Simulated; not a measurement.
## Nb2O5, first-principles data

Nb2O5:
```
CELL_PARAMETERS angstrom
      6.43444     1.91018     0.00000
     -6.43444     1.91018     0.00000
     -0.04558     0.00000     3.95773
ATOMIC_POSITIONS crystal
  Nb 0.85338 0.14662 0.93767
  Nb 0.14662 0.85338 0.06233
  O  0.85114 0.14886 0.48676
  O  0.14886 0.85114 0.51324
  O  0.00000 0.00000 0.00000
  O  0.68485 0.31515 0.00376
  O  0.31515 0.68485 0.99624
```

Space group C2/m (No. 12); conventional cell a = 12.8689 Å, b = 3.8204 Å, c = 3.9580 Å, α = γ = 90.00°, β = 90.66°.

Method: plane-wave PAW PBEsol. The cell and atoms are relaxed at this level. Other levels are named where they apply.

**Cell and energy**

| Item | Value |
|---|---|
| Volume per atom | 13.90 Å³ |
| Density | 4.54 g/cm³ |
| Formation energy from the elements (no fitted shifts) | -2.65 eV/atom |

**Electronic structure**

| Quantity | Value |
|---|---|
| Band gap | 2.17 eV (indirect) |
| Valence-band maximum | at L2 (k = 0.000, 0.500, 0.500 in fractions of the reciprocal vectors) |
| Conduction-band minimum | at Y2 (k = 0.500, 0.500, 0.000 in fractions of the reciprocal vectors) |
| Smallest direct gap on the standard path | 2.90 eV |
| Electron effective mass | 0.43, 0.46, 1.9 mₑ (principal values) |
| Electron effective mass with spin–orbit coupling | 0.43, 0.46, 1.9 mₑ (principal values) |
| HSE06 gap on the PBEsol cell | 3.62 eV |
| Gap with spin–orbit coupling | 2.17 eV |

**Mechanics**

| Item | Result |
|---|---|
| Bulk modulus (Birch–Murnaghan fit) | 146 GPa |
| Pressure derivative B′ | 8.0 |

The workflow started from a Materials Project entry (that database holds measured and hypothetical structures alike); the Crystallography Open Database copy checked does not list it. COD files the formula under space group No. 3, 15, 139. Its standing as an ambient phase is unchecked. The cell was relaxed with PBEsol under the symmetry of its start; its stability against distortions is not shown here. The run is not spin-polarised. The references are the lowest solids computed at this level, not always the standard phases (solids in place of the gases). Scalar-relativistic: spin–orbit coupling is off unless named, which matters more the heavier the elements.

Potentials: the later of the program's two PAW sets.
